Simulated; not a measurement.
Input file of a DFT run on CmC with the program:

```yaml
crystal:
  lattice:
    - [4.3065659934, 0.0, 0.0]
    - [0.0, 4.3065659934, 0.0]
    - [0.0, 0.0, 4.4367990328]
  atoms:
    - { symbol: Cm, position: [0.5, 0.0, 0.2202018251], spin: 6.56 }
    - { symbol: Cm, position: [0.0, 0.5, 0.7797981749], spin: 6.56 }
    - { symbol: C, position: [0.0, 0.0, 0.0] }
    - { symbol: C, position: [0.5, 0.5, 0.0] }
basis:
  ecutwfc: 420
  ecutrho_ratio: 4
kpoints:
  mp_grid: { grid: [8, 8, 8] }
  band_path:
    path:
      - [[0.0, 0.0, 0.0], [0.0, 0.5, 0.0], [0.5, 0.5, 0.0], [0.0, 0.0, 0.0], [0.0, 0.0, 0.5], [0.0, 0.5, 0.5], [0.5, 0.5, 0.5], [0.0, 0.0, 0.5]]
      - [[0.0, 0.5, 0.0], [0.0, 0.5, 0.5]]
      - [[0.5, 0.5, 0.0], [0.5, 0.5, 0.5]]
    npoints: 14
hamiltonian:
  xc: pbesol
scf:
  occupations: { method: gaussian, width: 0.05 }
  lower_state_search: "off"
output:
  forces: true
  stress: true
  eigenvalues: true
  populations: true
  hubbard: { sites: [{ species: Cm, l: f }] }
  dos: { projected: true, de: 0.02, nscf_kmesh: { grid: [12, 12, 12] } }
  bader: false
magnetization:
  spin_polarized: true
checkpoint:
  read: start.run
```

The folder start.run holds the converged state of an earlier run on the same cell; the run starts from that state's density and uses only the symmetry operations that the state has.

The cell came from substitution into a structure type; no database entry of this phase was matched, which doesn't show that none exists.

The output:

```
Pseudopotentials: kind: paw
Pseudopotential: Cm, paw, valence charge 18, recommended cutoff 420 eV (normal), Cm.paw
Pseudopotential: C, paw, valence charge 4, recommended cutoff 420 eV (normal), C.paw
Crystal: 4 atoms, lattice volume = 82.287 Å³
Basis set: ecut = 420 eV, 1607 PW (Γ), exchange–correlation on 60×60×60 points (8 copies of the dense FFT grid, shifted against one another)
Bands: 35, of which v1, the nominal top of the filled ones, is band 22 counted from 1 (21 counted from 0)
Symmetry: 16 space group operations
Space group: P4/nmm (ITA 129), of the structure as read, at distance tolerance 4.3e-5 Å
Magnetic group: BNS 129.411 (UNI 1071), of the structure as read, at distance tolerance 4.3e-5 Å
k-points: 75 of 512
Initial density: read from a saved state, or passed on in memory by an earlier SCF of this step, an earlier step, the calling program or the single point that the run made first
Starting moments: Σ|m| = 13.12 μB on 2 of 4 sites; this step starts from the density that it was given
Initial wavefunctions: pseudopotential atomic-orbital guess
Functional: x = pbesol(κ = 0.804, μ = 0.12346), c = pbesol(β = 0.046)
iter 1 solved again at ethr=1.00e-7 eV; its pass at ethr=3.10e-3 eV (dr2=4.41e-5 eV) is discarded
```

```
SCF iter   1: F=—  HF=-32479.320323 eV  |F-HF|=—  |Δ(HF+E_count)|=         —  Δρ=3.36e-7 (↑2.44e-7 ↓3.36e-7)  dr2=3.34e-10  dr2_m=1.11e-11  M=12.488 μB ∫|m|=14.018 μB
SCF iter   2: F=-32479.320323 eV  HF=-32479.320323 eV  |F-HF|=3.78e-10  |Δ(HF+E_count)|=   1.34e-8  Δρ=3.13e-7 (↑3.10e-7 ↓3.13e-7)  dr2=4.29e-10  dr2_m=4.89e-12  M=12.488 μB ∫|m|=14.018 μB
```

```
SCF 1 converged in 2 iterations: F = -32479.320323 eV  dr2 = 4.29e-10
NSCF: frozen V_eff on 129 k-points
NSCF: frozen V_eff on 196 k-points
SCF converged after 2 iterations
Magnetization: 12.4884 μB (28.2442 up, 15.7558 down)
Absolute magnetization: 14.0183 μB (∫|ρ↑−ρ↓|, with the PAW one-centre terms)
Per-site moments (μB) at R_I (Å): [(5.96515, 0.97538), (5.96515, 0.97538), (-0.35370, 0.97538), (-0.35370, 0.97538)]
Free energy (F): -32479.320323 eV
E sigma→0 (E₀):  -32479.318696 eV
Entropy (-TS):   -0.003255 eV (-0.814 meV/atom)
Fermi energy:    11.494277 eV
--- Per-component energies (eV) ---
  E_band       = 7.866875
  E_kinetic    = 890.232632
  E_local      = -4127.192566  (includes V_loc(G=0)·N_el)
  E_nonlocal   = 1604.906940
  E_hartree    = 1549.237253
  E_xc         = -447.064114
  E_vxc        = -504.691182  (∫ρ·V_xc dr)
  E_paw        = -27591.081617  (= ΣΔE_a)
  E_vpaw       = -953.864286  (= ΣTr[D̂ρ^β])
  E_aug_tail   = 0.000014  (compensation charges beyond the density's cutoff)
  E_ewald      = -4358.901089
  E_core_change = 0.545478  (= ΣΔE_core)
  E_smearing   = -0.003255  (= −TS)
--- Forces (eV/Å), atoms counted from 1 ---
  atom   1  Cm     0.00000000     0.00000000     0.00578596
  atom   2  Cm     0.00000000     0.00000000    -0.00578596
  atom   3  C      0.00000000     0.00000000     0.00000000
  atom   4  C      0.00000000     0.00000000     0.00000000
--- Stress (GPa, compression-positive) ---
       -7.973609       0.000000       0.000000
        0.000000      -7.973609       0.000000
        0.000000       0.000000      -8.071040
  P = ⅓ Tr σ = -8.0061 GPa (-80.061 kbar)
--- Löwdin populations: 4 sites ---
  site symbol       q [e]    m [muB]
     0     Cm     17.6801     6.7085
     1     Cm     17.6801     6.7085
     2      C      4.2923    -0.4665
     3      C      4.2923    -0.4665
--- Occupation matrices: 2 shells (Löwdin-built; ε = 2.00e-2, provisional) ---
  Cm0 f_5F up     Tr n = 6.7848  λ = 0.936 0.952 0.952 0.982 0.986 0.988 0.988
  Cm0 f_5F dn     Tr n = 0.3646  λ = 0.014 0.020 0.036 0.036 0.076 0.076 0.106
  Cm1 f_5F up     Tr n = 6.7848  λ = 0.936 0.952 0.952 0.982 0.986 0.988 0.988
  Cm1 f_5F dn     Tr n = 0.3646  λ = 0.014 0.020 0.036 0.036 0.076 0.076 0.106
```

In short (PBEsol): pressure -8.0 GPa, gap on the mesh zero (metallic), site spin moments Cm 5.97; C -0.35 μB, largest force component 0.006 eV/Å.

Without a U the 5f levels of Cm lie too near the Fermi level, so their share of the states there, and what hangs on it, is overstated. For elements this heavy, spin–orbit coupling would shift levels and gaps; it isn't included here. The run wasn't fully tested for a lower electronic state. Site moments are of spin, integrated over atomic spheres. Only parallel moments were tried, so the real magnetic order may be another.

Timing: the run behind this (4 atoms in its input, 2 SCF iterations) took 22 s of wall time on 4 threads (processor not recorded). The program was a development build.
